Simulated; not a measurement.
CuI (nearly zinc blende, Pc), r²SCAN (plane waves, PAW), all energies at zero smearing, with the estimated change up to a 700 eV cutoff added, with one set of potentials and settings (totals compare only within such a set). Cell of 8 atoms (4 Cu, 4 I): -56638.594 eV.

```tsv
element	reference phase	E (eV/atom)
Cu	Fm-3m, 1 atoms in the cell	-6631.2396
I	Cmce, 4 atoms in the cell	-7528.0245
```

Formation energy per atom, worked out: (-56638.594 − 4×(-6631.2396) − 4×(-7528.0245))/8 = -0.192 eV/atom (-19 kJ per mol of atoms), at 0 K, without zero-point energy or fitted corrections.

The cell lies within 0.08 Å of space group F-43m (zinc blende), so the lower symmetry may be a remainder of the relaxation. The cell was relaxed with r²SCAN under the symmetry of its start. No spin polarisation was allowed. The references are the lowest solids computed at this level, not always the standard phases. Spin–orbit coupling is left out wherever it is not named.

Potentials: the later of the program's two PAW sets.
